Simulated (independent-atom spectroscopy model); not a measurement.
# X-ray reflectivity of Ag / Si

Simulated: specular X-ray reflectivity by Parratt recursion with Névot-Croce roughness and Henke factors; no beam divergence or background; θ is the grazing angle of incidence, not 2θ. Photon energy 10000 eV; layers from the top.

| layer | density (g/cm³) | thickness (nm) | roughness of its top (nm) |
| --- | --- | --- | --- |
| Ag | 9.48 | 2.77 | 0.86 |
| Si | 2.33 | substrate | 0.57 |

(θ (°), log₁₀ R): (0.100, -0.02), (0.150, -0.04), (0.200, -0.34), (0.250, -0.61), (0.300, -0.82), (0.350, -1.01), (0.400, -1.18), (0.450, -1.35), (0.500, -1.52), (0.550, -1.69), (0.600, -1.86), (0.650, -2.04), (0.700, -2.22), (0.750, -2.41), (0.800, -2.61), (0.850, -2.81), (0.900, -3.03), (0.950, -3.26), (1.000, -3.51), (1.050, -3.77), (1.100, -4.06), (1.150, -4.35), (1.200, -4.65), (1.250, -4.91), (1.300, -5.09), (1.350, -5.16), (1.400, -5.18), (1.450, -5.19), (1.500, -5.21), (1.550, -5.25), (1.600, -5.30), (1.650, -5.38), (1.700, -5.47), (1.750, -5.57), (1.800, -5.69), (1.850, -5.81), (1.900, -5.95), (1.950, -6.09), (2.000, -6.23), (2.050, -6.38), (2.100, -6.53), (2.150, -6.68), (2.200, -6.84), (2.250, -6.99), (2.300, -7.14), (2.350, -7.29), (2.400, -7.43), (2.450, -7.58), (2.500, -7.72), (2.550, -7.87)

The reflectivity stays below one half from 0.2° on. Away from its ends the grid shows no minima deeper than 0.02 in log₁₀ R, and log₁₀ R is -7.9 at 2.55°.
